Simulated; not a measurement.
GaN (wurtzite, P6_3mc) at seven volumes, r²SCAN (plane waves, PAW), shape and atoms relaxed at each. One row is withheld.

```json
[
 {"V (Å³/atom)": "10.349", "P (GPa)": "22.64", "gap on the k-mesh (eV)": "3.01"},
 {"V (Å³/atom)": "10.690", "P (GPa)": "13.87", "gap on the k-mesh (eV)": "2.78"},
 {"V (Å³/atom)": "11.032", "P (GPa)": "?", "gap on the k-mesh (eV)": "?"},
 {"V (Å³/atom)": "11.373", "P (GPa)": "0.01", "gap on the k-mesh (eV)": "2.35"},
 {"V (Å³/atom)": "11.714", "P (GPa)": "-5.44", "gap on the k-mesh (eV)": "2.14"},
 {"V (Å³/atom)": "12.055", "P (GPa)": "-10.07", "gap on the k-mesh (eV)": "1.94"},
 {"V (Å³/atom)": "12.396", "P (GPa)": "-14.02", "gap on the k-mesh (eV)": "1.75"}
]
```

**Question.** Fit the shown pressures and predict the withheld one.

**Answer.** P = (3/2)B₀(x^(7/2) − x^(5/2))[1 + (3/4)(B′ − 4)(x − 1)] with x = (V₀/V)^(2/3). Least squares on the six rows gives V₀ = 11.373 Å³/atom, B₀ = 196 GPa, B′ = 4.29. At V = 11.032, x = 1.0205 and P = 6.37 GPa. The run itself gave 6.39 GPa.

**Question.** Do the same for the gap.

**Answer.** A parabola in y = ln(V/V₀) gives E_g = 2.35 + (-7.0)y + (0)y² eV; at y = -0.0304 that is 2.56 eV. The run gave 2.56 eV.

Symmetry was held in the r²SCAN relaxation; phonons on a q-mesh show no instability. Scalar-relativistic: spin–orbit coupling is off unless named, which matters more the heavier the elements.

Potentials: the earlier of the program's two PAW sets. The files were generated under PBE; for other functionals the program regenerates the frozen cores, and for LDA and PBEsol the local potential too.
